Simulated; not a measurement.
Pa2N (antiCdI2 structure)

The computed numbers are results of PBEsol, scalar-relativistic (collinear spin) in a plane-wave PAW code at 420 eV, 12×12×6 k-mesh, Gaussian smearing of 0.05 eV; PAW files: the program's generated set soft_2.

```cif
data_structure
_symmetry_space_group_name_H-M 'P 1'
_symmetry_Int_Tables_number 1
_cell_length_a 3.3060
_cell_length_b 3.3060
_cell_length_c 5.9563
_cell_angle_alpha 90.000
_cell_angle_beta 90.000
_cell_angle_gamma 120.000
_cell_volume 56.38
loop_
_atom_site_label
_atom_site_type_symbol
_atom_site_fract_x
_atom_site_fract_y
_atom_site_fract_z
_atom_site_occupancy
Pa1 Pa 0.33333 0.66667 0.24244 1
Pa2 Pa 0.66667 0.33333 0.75756 1
N1 N 0.00000 0.00000 0.00000 1
```

The start was a prototype's sites filled with these elements, not a measured cell.

* Space group: P-3m1 (No. 164)
* Volume: 18.79 Å³/atom
* Band gap: zero (metallic)
* Density of states at the Fermi level: 1.3 states/(eV·atom)
* f electrons (orthogonalised atomic orbitals): Pa 1.76
* Formation energy from the elements (0 K, uncorrected): -0.83 eV/atom
* Bulk modulus (Birch–Murnaghan): 110 GPa

Problem. Estimate the site spin moments at this level of theory (PBEsol).

Solution. none.

With 31 valence electrons in the calculation's cell and no magnetic order, the bands, two electrons each, can't all be full or empty: band theory demands a metal. (Only strong correlation, outside this picture, could make a Mott insulator of it.)

Spin–orbit coupling, which matters for such heavy elements, is left out. The run wasn't fully tested for a lower electronic state. The starting moments died out; a magnetic state reached from other starts isn't excluded.

Timing: 5 of the runs behind this (inputs of 3 atoms) took 18 to 29 s of wall time each (median 26 s), on 4 threads of Arm Neoverse V2. Launch command: `dft run input.yaml --threads 4 --pin off --max-ram 4096MiB --backend cpu --events-out ev --progress --plain --runs-dir out`. The hosts were shared, and the program was a development build.
